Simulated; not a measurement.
**Property card for MoN**

MoN:
```yaml
crystal:
  lattice:
    - [0.00000, 2.16746, 2.16746]
    - [2.16746, 0.00000, 2.16746]
    - [2.16746, 2.16746, 0.00000]
  atoms:
    - { symbol: Mo, position: [0.50000, 0.50000, 0.50000] }
    - { symbol: N, position: [0.00000, 0.00000, 0.00000] }
```

Space group Fm-3m (No. 225), rock salt; conventional cell a = 4.3349 Å, b = 4.3349 Å, c = 4.3349 Å, α = 90.00°, β = 90.00°, γ = 90.00°.

Method: plane-wave PAW PBE. Structure relaxed to zero pressure with the same functional. Other levels are named where they apply.

### Cell and energy

```yaml
volume_per_atom: 10.18 Å³
density: 8.97 g/cm³
Formation energy from the elements (no fitted shifts): 0.000 eV/atom
```

### Electronic structure

```yaml
electronic_character: metallic (no gap)
Density of states at the Fermi level: 0.90 states/eV per atom (mean over ±0.08 eV)
Gap with spin–orbit coupling: none (metallic)
```

### Magnetism

```yaml
magnetic_order: non-magnetic (starting moments vanished)
```

### Mechanics

```yaml
Bulk modulus (Birch–Murnaghan fit): 328 GPa
Pressure derivative B′: 4.5
```

The start of the workflow was typed in or built on a structure type; the Crystallography Open Database copy checked does not list it. COD files the formula under space group No. 186, so this cell is another polymorph or a model. Whether it is the stable phase at ambient conditions was not checked. Symmetry was held in the PBE relaxation; whether a distortion lowers the energy is not shown. The workflow began spin-polarised and lost its moments. The references are the lowest solids computed at this level, not always the standard phases (solids in place of the gases). Scalar-relativistic: spin–orbit coupling is off unless named, which matters more the heavier the elements.

Potentials: the earlier of the program's two PAW sets.
